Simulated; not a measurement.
CF4 on the (001) surface of ZrS2, space group P-3m1 (No. 164) (top face towards +c; held atoms: 1, 2, 3, 4), one molecule per 45.8 Å². Starting structure (flat, lowest atom F over a bridge S-S site; the molecule's atoms stand last):

```
CELL_PARAMETERS angstrom
7.27004 0.00000 0.00000
-3.63502 6.29604 0.00000
0.00000 0.00000 23.04021
ATOMIC_POSITIONS crystal
S 0.33333 0.16667 0.34722
S 0.33333 0.66667 0.34722
S 0.83333 0.16667 0.34722
S 0.83333 0.66667 0.34722
Zr 0.00000 0.00000 0.41076
Zr 0.00000 0.50000 0.41076
Zr 0.50000 0.00000 0.41076
Zr 0.50000 0.50000 0.41076
S 0.16667 0.33333 0.47430
S 0.16667 0.83333 0.47430
S 0.66667 0.33333 0.47430
S 0.66667 0.83333 0.47430
F 0.42666 0.94456 0.64482
C 0.39462 0.77495 0.61061
F 0.54253 0.71585 0.62472
F 0.19261 0.60604 0.62006
F 0.41667 0.83333 0.55286
```

These are results of DFT PBE+D3(BJ), scalar-relativistic, plane waves, PAW, not measurements. Plane waves to 420 eV, a k mesh through Γ of 3×3×1 on the computed 17-atom cell and Gaussian smearing (0.05 eV); no spin polarisation. A dipole correction removes the field between periodic images along c.

E_ads is per molecule, from the clean relaxed slab and the free relaxed molecule; negative means bound; no zero-point or thermal terms, forces under 0.04 eV/Å, and the free molecule is spin-polarised where open-shell. Heights count from the highest slab atom.

Task: What does it relax to?

Result: E_ads = -0.14 eV; the molecule stays whole. Final structure after 20 steps:

```xyz
17
Lattice="7.2700 0.0000 0.0000 -3.6350 6.2960 0.0000 0.0000 0.0000 23.0402" Properties=species:S:1:pos:R:3 pbc="T T T"
S     1.8175    1.0493    8.0000
S     0.0000    4.1974    8.0000
S     5.4525    1.0493    8.0000
S     3.6350    4.1974    8.0000
Zr   -0.0003    0.0003    9.4619
Zr   -1.8174    3.1481    9.4648
Zr    3.6347    0.0003    9.4641
Zr    1.8170    3.1480    9.4644
S     0.0001    2.0984   10.9287
S    -1.8200    5.2480   10.9242
S     3.6349    2.0983   10.9292
S     1.8186    5.2470   10.9257
F    -0.1117    4.9927   15.8395
C     0.1765    4.8977   14.5368
F     1.4467    4.5080   14.3881
F    -0.6334    3.9997   13.9674
F     0.0045    6.0896   13.9549
```

Each end is the local minimum that its start leads to.

Wall times, where recorded: PBE+D3(BJ) single point (3 runs, 5 to 17 atoms), 5.8 to 26 s each on 2 threads; PBE+D3(BJ) cell relaxation (3 atoms), 31 s on one thread; PBE+D3(BJ) relaxation (4 runs, 12 to 17 atoms), 21 s to 8.6 min each on 2 threads. They ran on various Arm Neoverse and Intel Xeon processors. Launch command of the longest: `dft run input.yaml --threads 2 --pin off --max-ram 6144MiB --backend cpu --events-out ev --progress --plain --runs-dir out`. This isn't a like-for-like benchmark. The hosts were shared, so the times are rough. The program was a development build.
